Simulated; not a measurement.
Sc2C in space group R-3m (No. 166; Sc on 6c, C on 3a), plane-wave PAW PBEsol, all energies at zero smearing, with the estimated change up to a 700 eV cutoff added, with one set of potentials and settings (totals compare only within such a set). Cell of 3 atoms (2 Sc, 1 C): -4470.922 eV.

| element | reference phase | E (eV/atom) |
|---|---|---|
| Sc | P6_3/mmc, 2 atoms in the cell | -2111.3717 |
| C | P6_3/mmc, 4 atoms in the cell | -246.6953 |

Formation energy per atom, worked out: (-4470.922 − 2×(-2111.3717) − 1×(-246.6953))/3 = -0.494 eV/atom (-48 kJ per mol of atoms), at 0 K, without zero-point energy or fitted corrections.

The start of the workflow was typed in or built on a structure type; neither database checked (COD, Materials Project) lists it. Whether it is the stable phase at ambient conditions was not checked. The PBEsol relaxation kept the symmetry of its start; its stability against distortions is not shown here. The run is not spin-polarised. The references are the lowest solids computed at this level, not always the standard phases.

Potentials: the earlier of the program's two PAW sets. The files were generated under PBE; for other functionals the program regenerates the frozen cores, and for LDA and PBEsol the local potential too.
